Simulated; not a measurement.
Input file for the program:

Input:
```yaml
crystal:
  lattice:
    - [4.8068251788, 0.0, 0.0]
    - [0.0, 3.6718462846, 0.0]
    - [0.0, 0.0, 6.970006751]
  atoms:
    - { symbol: Co, position: [0.8266967583, 0.75, 0.5650382883] }
    - { symbol: Co, position: [0.1733032417, 0.25, 0.4349617117] }
    - { symbol: Co, position: [0.6733032417, 0.25, 0.0650382883] }
    - { symbol: Co, position: [0.3266967583, 0.75, 0.9349617117] }
    - { symbol: Co, position: [0.5379152029, 0.25, 0.7189668885] }
    - { symbol: Co, position: [0.4620847971, 0.75, 0.2810331115] }
    - { symbol: Co, position: [0.9620847971, 0.75, 0.2189668885] }
    - { symbol: Co, position: [0.0379152029, 0.25, 0.7810331115] }
    - { symbol: Si, position: [0.1995319462, 0.25, 0.104974965] }
    - { symbol: Si, position: [0.8004680538, 0.75, 0.895025035] }
    - { symbol: Si, position: [0.3004680538, 0.75, 0.604974965] }
    - { symbol: Si, position: [0.6995319462, 0.25, 0.395025035] }
kpoints:
  mp_grid: { grid: [9, 11, 6] }
  band_path:
    path:
      - [[0.0, 0.0, 0.0], [0.5, 0.0, 0.0], [0.5, 0.5, 0.0], [0.0, 0.5, 0.0], [0.0, 0.0, 0.0], [0.0, 0.0, 0.5], [0.5, 0.0, 0.5], [0.5, 0.5, 0.5], [0.0, 0.5, 0.5], [0.0, 0.0, 0.5]]  # Γ-X-S-Y-Γ-Z-U-R-T-Z
      - [[0.5, 0.0, 0.0], [0.5, 0.0, 0.5]]  # X-U
      - [[0.0, 0.5, 0.0], [0.0, 0.5, 0.5]]  # Y-T
      - [[0.5, 0.5, 0.0], [0.5, 0.5, 0.5]]  # S-R
    npoints: 9
basis: { xc_grid: 2 }
hamiltonian:
  xc: pbesol
  pseudopotentials: { paw: { folder: ./paw }, kind: paw }
magnetization: { spin_polarized: true }
scf:
  n_extra_bands: 26
  convergence: { dr2_threshold: 0.0000000001 }
  occupations: { method: gaussian, width: 0.05 }
checkpoint: { write: metal.run }
output:
  forces: true
  stress: true
  eigenvalues: true
  cutoff_correction: 700 eV
  dos:
    e_range: [-15.0, 12.0]
    de: 0.05
    nscf_kmesh: { grid: [13, 17, 9] }
    projected: { site_lists: { cell: [Co, Si] } }
```

Output (shortened):

```
Pseudopotential: Co, paw, valence charge 17
Pseudopotential: Si, paw, valence charge 4
Functional definition: PBEsol
Crystal: 12 atoms, lattice volume = 123.020 Å³
Basis set: ecut = 420 eV, 2403 PW (Γ), exchange–correlation on 72×50×96 points (8 copies of the dense FFT grid, shifted against one another)
Bands: 102, of which v1, the nominal top of the filled ones, is band 76 counted from 1 (75 counted from 0)
Symmetry: 8 space group operations
Space group: Pnma (ITA 62), of the structure as read, at distance tolerance 5.0e-5 Å
k-points: 120 of 594
SCF iter   1: F=—  HF=-43219.558988 eV  |F-HF|=—  |Δ(HF+E_count)|=         —  Δρ=6.34e-2 (↑6.34e-2 ↓4.11e-2)  dr2=8.05e0  dr2_m=2.33e-1  M=0.738 μB ∫|m|=0.935 μB  β_m=0.30  ethr=3.10e-3  ⟨swp⟩=5.6  Hψ=90303  notcnv=0  defer=391
Mixer restart at iter 1: flushing history
preconditioner: auto → Kerker (q_TF=auto, 2.826 Å⁻¹)
spin=Collinear: Kerker preconditioning applied to the charge; magnetization (m = ρ↑ − ρ↓) channel mixes plain (no charge-response kernel on spin).
SCF iter   2: F=—  HF=-43221.433265 eV  |F-HF|=—  |Δ(HF+E_count)|=    1.87e0  Δρ=2.34e-2 (↑1.82e-2 ↓2.34e-2)  dr2=1.18e0  dr2_m=2.47e-2  M=1.051 μB ∫|m|=1.287 μB  β_m=0.30  ethr=3.10e-3  ⟨swp⟩=3.0  Hψ=38943  notcnv=0  defer=4357
SCF iter   3: F=—  HF=-43227.216323 eV  |F-HF|=—  |Δ(HF+E_count)|=    5.78e0  Δρ=2.04e-2 (↑1.96e-2 ↓2.04e-2)  dr2=1.36e0  dr2_m=3.44e-3  M=1.228 μB ∫|m|=1.485 μB  β_m=0.34  ethr=7.76e-4  ⟨swp⟩=2.0  Hψ=26208  notcnv=0  defer=4357
SCF iter   4: F=—  HF=-43233.215622 eV  |F-HF|=—  |Δ(HF+E_count)|=    6.00e0  Δρ=1.71e-2 (↑1.71e-2 ↓1.31e-2)  dr2=9.48e-1  dr2_m=1.08e-2  M=1.503 μB ∫|m|=1.817 μB  β_m=0.56  ethr=7.76e-4  ⟨swp⟩=3.0  Hψ=33764  notcnv=0  defer=4357
SCF iter   5: F=—  HF=-43236.259187 eV  |F-HF|=—  |Δ(HF+E_count)|=    3.04e0  Δρ=6.28e-3 (↑6.28e-3 ↓5.73e-3)  dr2=1.24e-1  dr2_m=1.17e-3  M=1.708 μB ∫|m|=2.118 μB  β_m=0.57  ethr=6.24e-4  ⟨swp⟩=3.0  Hψ=42258  notcnv=0  defer=4377
SCF iter   6: F=—  HF=-43236.375474 eV  |F-HF|=—  |Δ(HF+E_count)|=   1.16e-1  Δρ=4.32e-3 (↑4.32e-3 ↓2.51e-3)  dr2=2.78e-2  dr2_m=1.82e-3  M=1.736 μB ∫|m|=2.165 μB  β_m=0.71  ethr=8.15e-5  ⟨swp⟩=2.8  Hψ=37108  notcnv=0  defer=4377
SCF iter   7: F=—  HF=-43236.383802 eV  |F-HF|=—  |Δ(HF+E_count)|=   8.33e-3  Δρ=1.85e-3 (↑1.85e-3 ↓1.72e-3)  dr2=7.23e-3  dr2_m=9.00e-6  M=1.725 μB ∫|m|=2.151 μB  β_m=0.85  ethr=1.83e-5  ⟨swp⟩=2.2  Hψ=33295  notcnv=0  defer=4377
SCF iter   8: F=—  HF=-43236.387751 eV  |F-HF|=—  |Δ(HF+E_count)|=   3.95e-3  Δρ=6.24e-4 (↑2.73e-4 ↓6.24e-4)  dr2=6.15e-4  dr2_m=4.78e-5  M=1.719 μB ∫|m|=2.143 μB  β_m=0.93  ethr=4.76e-6  ⟨swp⟩=2.0  Hψ=34426  notcnv=0  defer=4377
SCF iter  18: F=-43236.387821 eV  HF=-43236.387821 eV  |F-HF|=1.46e-11  |Δ(HF+E_count)|=    0.00e0  Δρ=2.09e-8 (↑2.09e-8 ↓2.03e-8)  dr2=1.65e-12  dr2_m=1.55e-14  M=1.731 μB ∫|m|=2.159 μB  ethr=1.00e-12  ⟨swp⟩=7.8  Hψ=104581  notcnv=0
SCF 1 converged in 18 iterations: F = -43236.387821 eV  dr2 = 1.65e-12
NSCF: frozen V_eff on 112 k-points
NSCF: frozen V_eff on 315 k-points
SCF converged after 18 iterations
Magnetization: 1.7313 μB (76.8656 up, 75.1344 down)
Absolute magnetization: 2.1603 μB (∫|ρ↑−ρ↓|, with the PAW one-centre terms)
Spin contamination: 0.0258 ħ² per cell (⟨S²⟩ above its minimum at these occupations)
Per-site moments (μB) at R_I (Å): [(0.1790599476565188, 0.9359715921302888), (0.17905994765651895, 0.935971592130289), (0.17905994765651906, 0.935971592130289), (0.179059947656519, 0.9359715921302888), (0.30306789740045387, 0.950058463121137), …
Free energy (F): -43236.387821 eV
Harris-Foulkes:  -43236.387821 eV  (|F-HF|=1.46e-11)
Internal energy: -43236.376603 eV  (E = F + TS)
E sigma→0 (E₀):  -43236.382212 eV
Entropy (-TS):   -0.011218 eV (-0.935 meV/atom)
Estimated correction to a cutoff of 700 eV: -0.023961 eV
Fermi energy:    18.184221 eV
--- Per-component energies (eV) ---
  E_band       = -1803.772247
  E_kinetic    = 2555.852286
  E_local      = -24293.743635  (includes V_loc(G=0)·N_el)
  E_nonlocal   = 3599.109547
  E_hartree    = 10992.745973
  E_xc         = -977.942497
  E_vxc        = -1166.256554  (∫ρ·V_xc dr)
  E_paw        = -14326.336954  (= ΣΔE_a)
  E_vpaw       = -4484.225578  (= ΣTr[D̂ρ^β])
  E_aug_tail   = -0.000095  (compensation charges beyond the density's cutoff)
  E_ewald      = -20787.694828
  E_core_change = 1.633600  (= ΣΔE_core)
  E_smearing   = -0.011218  (= −TS)
  E_closure    =  0.000000  (closes the sum)
  Σ components = -43236.387821   (vs F -43236.387821, Δ=0.00e0)
  [band-id]    e_kinetic+e_local+e_nonlocal+2·e_hartree+e_vxc+e_vpaw+e_augmentation_tail = -1803.772083   (vs E_band -1803.772247, Δ=1.64e-4)
--- Forces (eV/Å), atoms counted from 1 ---
  atom   1  Co     0.00006089     0.00000000     0.00077328
  atom   2  Co    -0.00006089     0.00000000    -0.00077328
  atom   3  Co    -0.00006089     0.00000000     0.00077328
  atom   4  Co     0.00006089     0.00000000    -0.00077328
  atom   5  Co    -0.00013918     0.00000000    -0.00022790
  atom   6  Co     0.00013918     0.00000000     0.00022790
  atom   7  Co     0.00013918     0.00000000    -0.00022790
  atom   8  Co    -0.00013918     0.00000000     0.00022790
  atom   9  Si    -0.00052608     0.00000000    -0.00094399
  atom  10  Si     0.00052608     0.00000000     0.00094399
  atom  11  Si     0.00052608     0.00000000    -0.00094399
  atom  12  Si    -0.00052608     0.00000000     0.00094399
  max |Σ_I F_I| component: 1.04e-17 eV/Å
--- Stress (GPa, compression-positive) ---
        0.000584       0.000000       0.000000
        0.000000      -0.002184       0.000000
        0.000000       0.000000      -0.001553
  P = ⅓ Tr σ = -0.0011 GPa (-0.011 kbar)
--- Band table (eV; the first three rows and the last of 240) ---
  k-point 0 ↑: bands = ["-76.4879", "-76.4846", "-76.4602", "-76.4601", "-76.3757", "-76.3722", "-76.3666", "-76.3665", "-40.1330", "-40.1214", "-39.9475", "-39.9292", "-39.9286", "-39.9280", "-39.9270", "-39.8999", "-39.8851", "-39.8826", "-39.8823", …
  k-point 1 ↑: bands = ["-76.4877", "-76.4849", "-76.4602", "-76.4601", "-76.3755", "-76.3725", "-76.3666", "-76.3665", "-40.1323", "-40.1222", "-39.9464", "-39.9310", "-39.9292", "-39.9287", "-39.9236", "-39.8986", "-39.8931", "-39.8826", "-39.8823", …
  k-point 2 ↑: bands = ["-76.4871", "-76.4855", "-76.4602", "-76.4602", "-76.3748", "-76.3731", "-76.3665", "-76.3665", "-40.1302", "-40.1244", "-39.9431", "-39.9330", "-39.9313", "-39.9294", "-39.9181", "-39.9038", "-39.8938", "-39.8825", "-39.8824", …
  k-point 119 ↓: bands = ["-76.1526", "-76.1526", "-76.1512", "-76.1512", "-76.1077", "-76.1077", "-76.1037", "-76.1037", "-39.7089", "-39.7089", "-39.6924", "-39.6924", "-39.6559", "-39.6559", "-39.6532", "-39.6532", "-39.6398", "-39.6398", "-39.6186", …
```

Cost: around 12 core-minutes (rough) on shared cores.

Symmetry was held in the PBEsol relaxation. The run started spin-polarised, from site moments not shown in the input. The final state is ferromagnetic, the only order run, not a proven ground state.

Potentials: the earlier of the program's two PAW sets. The files were generated under PBE; for other functionals the program regenerates the frozen cores, and for LDA and PBEsol the local potential too.

The program is a plane-wave DFT code.
